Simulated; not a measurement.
CaF₂ (fluorite, space group No. 225) at seven volumes, DFT-HSE06 with PAW potentials, scaled uniformly. One row is withheld.

```tsv
V (Å³/atom)	P (GPa)
12.400	9.71
12.808	5.93
13.217	2.72
13.626	0.01
14.035	?
14.443	-4.26
14.852	-5.92
```

Problem. Fit the shown pressures and predict the withheld one.

Solution. P = (3/2)B₀(x^(7/2) − x^(5/2))[1 + (3/4)(B′ − 4)(x − 1)] with x = (V₀/V)^(2/3). Least squares on the six rows gives V₀ = 13.627 Å³/atom, B₀ = 83.3 GPa, B′ = 4.47. At V = 14.035, x = 0.9805 and P = -2.30 GPa. The run itself gave -2.30 GPa.

Space group Fm-3m (fluorite). Symmetry was held in the HSE06 relaxation.

Potentials: the earlier of the program's two PAW sets. The files were generated under PBE; for other functionals the program regenerates the frozen cores, and for LDA and PBEsol the local potential too.
